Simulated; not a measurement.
Nb$_{2}$AlB$_{2}$:
```xyz
5
Lattice="1.5727 -5.8101 0.0000 1.5727 5.8101 0.0000 0.0000 0.0000 3.3106" Properties=species:S:1:pos:R:3 pbc="T T T"
Al     0.0000     0.0000     0.0000
Nb     1.5727     1.6501     1.6553
Nb     1.5727    -1.6501     1.6553
B      1.5727     3.3649     0.0000
B      1.5727    -3.3649     0.0000
```

Relaxed with r²SCAN.

Q: Map the valence electron density (e/Å³), cut off at 0.7 on the plane through (0.000, 0.000, 0.000) spanned by u = [0, 0, 1] and v = [1, -1, 0] in lattice vectors, from the unnamed program at the r²SCAN level (PAW).

A: x is the fraction of u, y of v (the angle between them is 90°; rows are the nearest grid lines); atoms in the plane: Al at (0.00, 0.00), Nb at (0.50, 0.36), Nb at (0.50, 0.64), B at (0.00, 0.21), B at (0.00, 0.79).
```
y \ x   0.000  0.118  0.176  0.294  0.353  0.471  0.529  0.647  0.706  0.824  0.882   1.00
------  -----  -----  -----  -----  -----  -----  -----  -----  -----  -----  -----  -----
1.00    0.046  0.069  0.124  0.216  0.210  0.187  0.187  0.210  0.216  0.124  0.069  0.046
0.925   0.245  0.250  0.248  0.224  0.212  0.197  0.197  0.212  0.224  0.248  0.250  0.245
0.850   0.547  0.490  0.426  0.307  0.270  0.237  0.237  0.270  0.307  0.426  0.490  0.547
0.775   0.412  0.681  0.646  0.402  0.321  0.252  0.252  0.321  0.402  0.646  0.681  0.412
0.700   0.370  0.361  0.376  0.700  0.700  0.700  0.700  0.700  0.700  0.376  0.361  0.370
0.625   0.197  0.245  0.401  0.700  0.700  0.700  0.700  0.700  0.700  0.401  0.245  0.197
0.550   0.192  0.195  0.203  0.258  0.319  0.448  0.448  0.319  0.258  0.203  0.195  0.192
0.450   0.192  0.195  0.203  0.258  0.319  0.448  0.448  0.319  0.258  0.203  0.195  0.192
0.375   0.197  0.245  0.401  0.700  0.700  0.700  0.700  0.700  0.700  0.401  0.245  0.197
0.300   0.370  0.361  0.376  0.700  0.700  0.700  0.700  0.700  0.700  0.376  0.361  0.370
0.225   0.412  0.681  0.646  0.402  0.321  0.252  0.252  0.321  0.402  0.646  0.681  0.412
0.150   0.547  0.490  0.426  0.307  0.270  0.237  0.237  0.270  0.307  0.426  0.490  0.547
0.0750  0.245  0.250  0.248  0.224  0.212  0.197  0.197  0.212  0.224  0.248  0.250  0.245
0.000   0.046  0.069  0.124  0.216  0.210  0.187  0.187  0.210  0.216  0.124  0.069  0.046
```

The density is the valence pseudo-density with augmentation charge, so density and ELF within about 1 Å of a nucleus are not all-electron values.

Space group Cmmm. The start of the workflow was typed in or built on a structure type; neither database checked (COD, Materials Project) lists it. Its standing as an ambient phase is unchecked. The r²SCAN relaxation kept the symmetry of its start; its stability against distortions is not shown here. No spin polarisation was allowed.

Potentials: the earlier of the program's two PAW sets. The files were generated under PBE; for other functionals the program regenerates the frozen cores, and for LDA and PBEsol the local potential too.
